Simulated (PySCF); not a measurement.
# H2ISi⁺ cation (charge +1, singlet; SMILES [SiH2+]I): values from several kinds of calculation

```tsv
quantity	value	level	conditions
highest occupied level	-16.25 eV	HF/def2-TZVPD, PySCF	[1]
highest occupied level	-12.74 eV	PBE/def2-TZVPD, PySCF	[1]
mean static polarisability	49.9 bohr³	HF/def2-TZVPD, PySCF	[1]
mean static polarisability	53.5 bohr³	PBE/def2-TZVPD, PySCF	[1]
orbital gap	10.35 eV	HF/def2-TZVPD, PySCF	[1]
orbital gap	2.76 eV	PBE/def2-TZVPD, PySCF	[1]
```

[1] gas phase, geometry B3LYP-D3(BJ)/def2-TZVP.

Levels differ between rows, so values are not all on one footing.
